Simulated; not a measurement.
VH2:
```yaml
crystal:
  lattice:
    - [2.85972, 0.00000, 0.00000]
    - [0.00000, 4.63615, 0.00000]
    - [0.00000, 0.00000, 30.00000]
  atoms:
    - { symbol: H, position: [0.50000, 0.16144, 0.46728] }
    - { symbol: V, position: [0.00000, 0.00000, 0.50000] }
    - { symbol: H, position: [0.00000, 0.33856, 0.53272] }
    - { symbol: H, position: [0.00000, 0.66144, 0.46728] }
    - { symbol: V, position: [0.50000, 0.50000, 0.50000] }
    - { symbol: H, position: [0.50000, 0.83856, 0.53272] }
```
The run is spin-polarised.
The layer is periodic in x and y and isolated along z.

Relaxed with r²SCAN+D4.

### Question
All from r²SCAN+D4 (plane waves, PAW), unless another level is named. Give the net moment.

### Answer
0.00 μB per atom.

### Question
Predict the magnetic order.

### Answer
antiferromagnetic.

Space group C2/m. The layer was typed in or built on a layer type; whether it exists free-standing was not checked. The r²SCAN+D4 relaxation kept the symmetry of its start, as lowered by the spin order; whether a distortion lowers the energy is not shown. The final state is antiferromagnetic, chosen from 2 collinear starts compared on coarse meshes (ties went to the first, and starts can fall back to one state), not a proven ground state. Other orbital occupations within this spin state were not tried.

Potentials: the later of the program's two PAW sets.
